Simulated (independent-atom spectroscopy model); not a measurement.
# X-ray reflectivity of La₂O₃ / C / Au / Al₂O₃

Simulated: specular X-ray reflectivity by Parratt recursion with Névot-Croce roughness and Henke factors; no beam divergence or background; θ is the grazing angle of incidence, not 2θ. Photon energy 8047.8 eV; layers from the top.

| layer | density (g/cm³) | thickness (nm) | roughness of its top (nm) |
| --- | --- | --- | --- |
| La₂O₃ | 5.67 | 1.67 | 0.56 |
| C | 2.06 | 39.9 | 0.56 |
| Au | 16.75 | 8.71 | 0.6 |
| Al₂O₃ | 3.95 | substrate | 0.65 |

| θ (°) | log₁₀ R |
| --- | --- |
| 0.07 | -0.02 |
| 0.09 | -0.03 |
| 0.11 | -0.04 |
| 0.13 | -0.05 |
| 0.15 | -0.06 |
| 0.17 | -0.07 |
| 0.19 | -0.09 |
| 0.21 | -0.12 |
| 0.23 | -0.13 |
| 0.25 | -0.11 |
| 0.27 | -0.17 |
| 0.29 | -0.09 |
| 0.31 | -0.11 |
| 0.33 | -0.16 |
| 0.35 | -0.19 |
| 0.37 | -0.13 |
| 0.39 | -0.14 |
| 0.41 | -0.20 |
| 0.43 | -0.27 |
| 0.45 | -0.24 |
| 0.47 | -0.23 |
| 0.49 | -0.30 |
| 0.51 | -0.44 |
| 0.53 | -0.50 |
| 0.55 | -0.48 |
| 0.57 | -0.56 |
| 0.59 | -0.80 |
| 0.61 | -1.09 |
| 0.63 | -1.11 |
| 0.65 | -1.16 |
| 0.67 | -1.47 |
| 0.69 | -2.21 |
| 0.71 | -3.59 |
| 0.73 | -2.73 |
| 0.75 | -2.17 |
| 0.77 | -1.84 |
| 0.79 | -1.81 |
| 0.81 | -2.11 |
| 0.83 | -2.26 |
| 0.85 | -1.82 |
| 0.87 | -1.65 |
| 0.89 | -1.77 |
| 0.91 | -2.15 |
| 0.93 | -2.23 |
| 0.95 | -1.94 |
| 0.97 | -1.90 |
| 0.99 | -2.17 |
| 1.01 | -2.79 |
| 1.03 | -2.77 |
| 1.05 | -2.45 |

The reflectivity stays below one half from 0.49° on. Away from its ends the grid shows 8 minima deeper than 0.02 in log₁₀ R, and log₁₀ R is -2.5 at 1.05°.
